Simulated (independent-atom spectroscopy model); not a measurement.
# X-ray reflectivity of Hf / Cr / Ag / CdTe / SiO₂

Calculated: specular X-ray reflectivity by Parratt recursion with Névot-Croce roughness and Henke factors; no beam divergence or background; θ is the grazing angle of incidence, not 2θ. Photon energy 10000 eV; layers from the top.

```tsv
layer	density (g/cm³)	thickness (nm)	roughness of its top (nm)
Hf	11.9	19.5	0.22
Cr	6.8	24.6	0.88
Ag	10.41	2.54	0.85
CdTe	5.83	14.5	0.15
SiO₂	2.2	substrate	0.5
```

```csv
θ (°),log₁₀ R
0.06,-0.02
0.07,-0.03
0.08,-0.03
0.09,-0.04
0.1,-0.04
0.11,-0.05
0.12,-0.05
0.13,-0.06
0.14,-0.06
0.15,-0.07
0.16,-0.07
0.17,-0.08
0.18,-0.08
0.19,-0.09
0.2,-0.10
0.21,-0.11
0.22,-0.12
0.23,-0.12
0.24,-0.13
0.25,-0.15
0.26,-0.16
0.27,-0.18
0.28,-0.19
0.29,-0.22
0.3,-0.24
0.31,-0.28
0.32,-0.32
0.33,-0.38
0.34,-0.46
0.35,-0.55
0.36,-0.65
0.37,-0.80
0.38,-0.99
0.39,-1.05
0.4,-1.01
0.41,-1.06
0.42,-1.19
0.43,-1.28
0.44,-1.25
0.45,-1.24
0.46,-1.30
0.47,-1.43
0.48,-1.62
0.49,-1.84
0.5,-1.86
0.51,-1.70
0.52,-1.60
0.53,-1.65
0.54,-1.88
0.55,-2.13
0.56,-1.96
0.57,-1.71
0.58,-1.63
0.59,-1.73
0.6,-2.00
0.61,-2.40
0.62,-2.43
0.63,-2.18
0.64,-2.07
0.65,-2.10
```

The reflectivity stays below one half from 0.32° on. Away from its ends the grid shows 5 minima deeper than 0.02 in log₁₀ R, and log₁₀ R is -2.1 at 0.65°.
